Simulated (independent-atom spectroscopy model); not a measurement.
Peak areas are calculated for a homogeneous solid (computed cross sections, dipole angular factors, TPP-2M paths, tabulated binding energies of the elements, no chemical shifts). The TPP-2M gap parameter is set to 0, which shortens the paths if the solid is an insulator. Listed are full shells bound by more than 14 eV, with kinetic energy above 150 eV and area above 1 % of the strongest (a doublet is listed only if both partners pass the cuts on binding and kinetic energy, and then whole if its stronger partner passes 1 %); Auger lines and the 2s levels of N, O and F are left out, and shallow levels are bands in real solids. Conditions: photon energy 1486.7 eV, 45° between source and analyser; density 4.345 g/cm³.

Task: Every element of the compound shows at least one peak. Which elements are present, and in what ratio?

| binding energy (eV) | relative intensity |
| --- | --- |
| 20.1 | 11.1 |
| 21.6 | 5.8 |
| 27.0 | 5.7 |
| 38.9 | 6.0 |
| 69.0 | 58.0 |
| 70.0 | 39.8 |
| 134.2 | 65.7 |
| 136.0 | 45.1 |
| 182.0 | 100.0 |
| 189.0 | 51.8 |
| 257.0 | 42.0 |
| 270.0 | 83.4 |
| 280.3 | 42.9 |
| 358.7 | 32.0 |
| 532.0 | 10.8 |

In this model the signal per atom, relative to the largest, is 1.00 for the peak at 270.0, 0.799 for the peak at 182.0, 0.519 for the peak at 532.0.

Result: Sr₄Br₆O. Assignments: 20.1 Sr 4p3/2, 21.6 Sr 4p1/2, 27.0 Br 4s, 38.9 Sr 4s, 69.0 Br 3d5/2, 70.0 Br 3d3/2, 134.2 Sr 3d5/2, 136.0 Sr 3d3/2, 182.0 Br 3p3/2, 189.0 Br 3p1/2, 257.0 Br 3s, 270.0 Sr 3p3/2, 280.3 Sr 3p1/2, 358.7 Sr 3s, 532.0 O 1s. Intensity over signal per atom gives Sr 83.4/1.00 ≈ 83, Br 100.0/0.799 ≈ 130, O 10.8/0.519 ≈ 21, in the ratio 4 : 6 : 1.
